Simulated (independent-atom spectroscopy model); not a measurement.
# X-ray reflectivity of CeO₂ / HfO₂ / IrO₂ / GaN / Al₂O₃

Calculated: specular X-ray reflectivity by Parratt recursion with Névot-Croce roughness and Henke factors; no beam divergence or background; θ is the grazing angle of incidence, not 2θ. Photon energy 8047.8 eV; layers from the top.

| layer | density (g/cm³) | thickness (nm) | roughness of its top (nm) |
| --- | --- | --- | --- |
| CeO₂ | 6.45 | 9.42 | 0.4 |
| HfO₂ | 8.63 | 16.5 | 0.77 |
| IrO₂ | 10.16 | 17.5 | 0.47 |
| GaN | 5.68 | 4.09 | 0.52 |
| Al₂O₃ | 3.95 | substrate | 0.81 |

(θ (°), log₁₀ R): (0.070, -0.03), (0.090, -0.03), (0.110, -0.04), (0.130, -0.05), (0.150, -0.06), (0.170, -0.07), (0.190, -0.08), (0.210, -0.09), (0.230, -0.11), (0.250, -0.13), (0.270, -0.15), (0.290, -0.18), (0.310, -0.22), (0.330, -0.28), (0.350, -0.39), (0.370, -0.69), (0.390, -1.91), (0.410, -1.01), (0.430, -1.80), (0.450, -1.52), (0.470, -1.40), (0.490, -1.48), (0.510, -1.35), (0.530, -1.50), (0.550, -2.00), (0.570, -2.03), (0.590, -1.75), (0.610, -1.79), (0.630, -2.06), (0.650, -2.27), (0.670, -2.25), (0.690, -2.39), (0.710, -2.95), (0.730, -2.99), (0.750, -2.46), (0.770, -2.36), (0.790, -2.62), (0.810, -3.27), (0.830, -3.03), (0.850, -2.69)

The reflectivity stays below one half from 0.35° on. Away from its ends the grid shows 7 minima deeper than 0.02 in log₁₀ R, and log₁₀ R is -2.7 at 0.85°.
